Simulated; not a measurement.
Cr:
```xyz
1
Lattice="-1.4072 1.4072 1.4072 1.4072 -1.4072 1.4072 1.4072 1.4072 -1.4072" Properties=species:S:1:pos:R:3 pbc="T T T"
Cr     0.0000     0.0000     0.0000
```

Relaxed with PBEsol.

### Question
Which orbitals make up the states near the Fermi level in DFT-PBEsol with PAW potentials?

### Answer
Within 0.5 eV of the Fermi level: Cr 3d 92 %. Projections are on Löwdin-orthogonalised atomic valence shells; empty p or d shells of many metals are not among them.

### Question
Tabulate the density of states.

### Answer
States/eV per cell of 1 atom, in 0.25 eV bins, energy from the Fermi level.

| E (eV) | total | Cr 3d | Cr 4s | Cr 3p |
|---|---|---|---|---|
| -7.85 | 0.02 | 0.00 | 0.02 | 0.00 |
| -7.60 | 0.04 | 0.00 | 0.04 | 0.00 |
| -7.35 | 0.05 | 0.00 | 0.05 | 0.00 |
| -7.10 | 0.06 | 0.00 | 0.06 | 0.00 |
| -6.85 | 0.07 | 0.00 | 0.07 | 0.00 |
| -6.60 | 0.09 | 0.00 | 0.08 | 0.00 |
| -6.35 | 0.10 | 0.01 | 0.09 | 0.00 |
| -6.10 | 0.11 | 0.01 | 0.09 | 0.00 |
| -5.85 | 0.13 | 0.02 | 0.10 | 0.00 |
| -5.60 | 0.15 | 0.03 | 0.11 | 0.00 |
| -5.35 | 0.17 | 0.04 | 0.12 | 0.01 |
| -5.10 | 0.21 | 0.07 | 0.14 | 0.01 |
| -4.85 | 0.28 | 0.11 | 0.15 | 0.01 |
| -4.60 | 0.68 | 0.48 | 0.18 | 0.01 |
| -4.35 | 0.93 | 0.74 | 0.17 | 0.01 |
| -4.10 | 1.06 | 0.89 | 0.15 | 0.01 |
| -3.85 | 1.29 | 1.13 | 0.13 | 0.02 |
| -3.60 | 1.54 | 1.39 | 0.12 | 0.02 |
| -3.35 | 0.99 | 0.93 | 0.05 | 0.01 |
| -3.10 | 0.74 | 0.71 | 0.02 | 0.01 |
| -2.85 | 0.51 | 0.49 | 0.01 | 0.01 |
| -2.60 | 2.23 | 2.18 | 0.01 | 0.02 |
| -2.35 | 1.87 | 1.82 | 0.02 | 0.01 |
| -2.10 | 1.55 | 1.48 | 0.04 | 0.01 |
| -1.85 | 1.55 | 1.44 | 0.07 | 0.01 |
| -1.60 | 1.96 | 1.76 | 0.14 | 0.02 |
| -1.35 | 1.98 | 1.75 | 0.17 | 0.02 |
| -1.10 | 1.40 | 1.26 | 0.09 | 0.01 |
| -0.85 | 0.63 | 0.53 | 0.06 | 0.01 |
| -0.60 | 0.53 | 0.44 | 0.05 | 0.00 |
| -0.35 | 0.53 | 0.46 | 0.04 | 0.00 |
| -0.10 | 0.60 | 0.53 | 0.03 | 0.00 |
| 0.15 | 0.78 | 0.73 | 0.02 | 0.00 |
| 0.40 | 1.28 | 1.24 | 0.02 | 0.00 |
| 0.65 | 1.64 | 1.60 | 0.02 | 0.00 |
| 0.90 | 2.09 | 2.06 | 0.01 | 0.00 |
| 1.15 | 2.39 | 2.37 | 0.01 | 0.00 |
| 1.40 | 2.52 | 2.49 | 0.02 | 0.00 |
| 1.65 | 2.96 | 2.87 | 0.07 | 0.00 |
| 1.90 | 1.47 | 1.35 | 0.09 | 0.00 |
| 2.15 | 1.17 | 1.05 | 0.10 | 0.00 |
| 2.40 | 1.08 | 0.96 | 0.10 | 0.00 |
| 2.65 | 0.85 | 0.73 | 0.10 | 0.00 |
| 2.90 | 0.43 | 0.30 | 0.11 | 0.00 |
| 3.15 | 0.34 | 0.19 | 0.12 | 0.00 |
| 3.40 | 0.32 | 0.15 | 0.13 | 0.00 |
| 3.65 | 0.30 | 0.13 | 0.13 | 0.00 |
| 3.90 | 0.30 | 0.11 | 0.13 | 0.00 |
| 4.15 | 0.29 | 0.09 | 0.13 | 0.00 |
| 4.40 | 0.28 | 0.08 | 0.13 | 0.00 |
| 4.65 | 0.27 | 0.07 | 0.13 | 0.00 |

Space group Im-3m (bcc (W type)). Symmetry was held in the PBEsol relaxation. The workflow began spin-polarised and lost its moments. Textbook magnetic order: a spin-density-wave antiferromagnet.

Potentials: the earlier of the program's two PAW sets. The files were generated under PBE; for other functionals the program regenerates the frozen cores, and for LDA and PBEsol the local potential too.
